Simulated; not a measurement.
## RaS, relaxed from a wurtzite start to space group P6_3/mmc (read at 0.02 Å)

Computed with an electronic-structure code (plane waves, PAW, 600 eV cutoff): PBEsol, scalar-relativistic, no spin polarisation, Γ-centred 6×6×4 mesh, 0.05 eV Gaussian smearing. The datasets are the program's generated set soft_2.

```cif
data_structure
_symmetry_space_group_name_H-M 'P6_3/mmc'
_symmetry_Int_Tables_number 194
_cell_length_a 5.4693
_cell_length_b 5.4693
_cell_length_c 6.4803
_cell_angle_alpha 90.000
_cell_angle_beta 90.000
_cell_angle_gamma 120.000
_cell_volume 167.87
loop_
_atom_site_label
_atom_site_type_symbol
_atom_site_symmetry_multiplicity
_atom_site_Wyckoff_symbol
_atom_site_fract_x
_atom_site_fract_y
_atom_site_fract_z
_atom_site_occupancy
Ra1 Ra 2 c 0.66667 0.33333 0.75000 1
S1 S 2 d 0.66667 0.33333 0.25000 1
```

This is a trial structure: the heavier alkaline earths' oxides and chalcogenides take the rock-salt structure.

The cell above was scaled in volume, and shape and atoms were relaxed at each volume within its symmetry. Energies are counted from the cell above.

Cell and atoms are those of this level's equilibrium.

```csv
V (Å³/atom),ΔE (meV/atom),P (GPa),gap on the mesh (eV)
40.29,7.3,1.45,2.30
41.13,1.8,0.69,2.30
41.97,0.0,0.00,2.30
42.81,1.7,-0.63,2.29
43.65,6.4,-1.18,2.25
```

Task: What do the points give for the equilibrium volume, the bulk modulus and its pressure derivative (third-order Birch–Murnaghan)?

Result: V0 = 41.96 Å³/atom, B0 = 33 GPa, B0′ = 4.5.

B0·V0 = 32.6 GPa × 41.96 Å³ = 8.54 eV/atom sets the scale: near the minimum ΔE ≈ ½ B0 V0 x², with x = V/V0 − 1, and a pressure of 0.3 GPa squeezes the volume by about 1 %. At the ends of the curve: x = −4.0 % predicts 6.8 meV/atom and the run gives 7.3; x = +4.0 % predicts 6.9 meV/atom and the run gives 6.4. The lopsidedness is anharmonic: atoms resist being pushed together more than being pulled apart.

Kohn–Sham gaps of semilocal functionals lie under measured ones, often by a third or more. For elements this heavy, spin–orbit coupling would shift levels and gaps; it isn't included here.

Wall-clock times with 4 atoms in the input, where recorded: PBEsol fixed-volume relaxation (4 runs), 2.6 to 4 s each; PBEsol single point, 6.3 s. They ran on 4 threads of AMD EPYC 9R45 (Zen 5). Launch command: `dft run input.yaml --threads 4 --pin off --max-ram 4096MiB --backend cpu --events-out ev --progress --plain --runs-dir out`. The times give a sense of scale, and aren't a controlled comparison. The hosts were shared with other jobs. The program was a development build.
